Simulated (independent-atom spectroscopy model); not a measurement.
## X-ray reflectivity of SnO₂ / Pt / CeO₂ / TiO₂ / SiC

Calculated: specular X-ray reflectivity by Parratt recursion with Névot-Croce roughness and Henke factors; no beam divergence or background; θ is the grazing angle of incidence, not 2θ. Photon energy 8047.8 eV; layers from the top.

| layer | density (g/cm³) | thickness (nm) | roughness of its top (nm) |
| --- | --- | --- | --- |
| SnO₂ | 6.5 | 35.5 | 0.8 |
| Pt | 20.95 | 3.15 | 0.92 |
| CeO₂ | 6.58 | 3.25 | 0.17 |
| TiO₂ | 3.96 | 14.8 | 0.96 |
| SiC | 3.21 | substrate | 0.28 |

(θ (°), log₁₀ R): (0.070, -0.02), (0.090, -0.02), (0.110, -0.03), (0.130, -0.03), (0.150, -0.04), (0.170, -0.04), (0.190, -0.05), (0.210, -0.06), (0.230, -0.07), (0.250, -0.08), (0.270, -0.09), (0.290, -0.11), (0.310, -0.15), (0.330, -0.21), (0.350, -0.41), (0.370, -0.69), (0.390, -0.64), (0.410, -1.84), (0.430, -0.93), (0.450, -0.71), (0.470, -1.09), (0.490, -1.79), (0.510, -1.00), (0.530, -0.87), (0.550, -1.08), (0.570, -1.58), (0.590, -1.36), (0.610, -1.08), (0.630, -1.11), (0.650, -1.39), (0.670, -1.75), (0.690, -1.56), (0.710, -1.36), (0.730, -1.38), (0.750, -1.60), (0.770, -1.92), (0.790, -1.84), (0.810, -1.64), (0.830, -1.62), (0.850, -1.80)

The reflectivity stays below one half from 0.35° on. Away from its ends the grid shows 6 minima deeper than 0.02 in log₁₀ R, and log₁₀ R is -1.8 at 0.85°. Above the critical angle this step would barely resolve the fastest fringes.
